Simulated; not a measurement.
A sheet of Ge3H (diamond (111) sheet of 3 bilayers, P-3m1 in the vacuum cell, 8 atoms) is relaxed with DFT-PBE with PAW potentials. What in-plane lattice and thickness result?

a = 4.069 Å; 10.48 Å between the outermost nuclei.

Band gap: 0.35 eV (direct). Valence-band maximum: at Γ. Conduction-band minimum: at Γ. Electron affinity (Kohn–Sham): 4.15 eV. Electron effective mass, in the valley at Γ: 0.054 mₑ. Hole effective mass, in the valley at Γ: band 1: 0.67 mₑ; band 2: 0.030 mₑ. Electron effective mass with spin–orbit coupling, in the valley at Γ: 0.053 mₑ. Hole effective mass with spin–orbit coupling, in the valley at Γ: 0.047 mₑ. Gap with spin–orbit coupling: 0.26 eV.

The layer was typed in or built on a layer type; whether it exists free-standing was not checked. The PBE relaxation kept the symmetry of its start; its stability against distortions is not shown here. Spin–orbit coupling is left out wherever it is not named.

Potentials: the earlier of the program's two PAW sets.
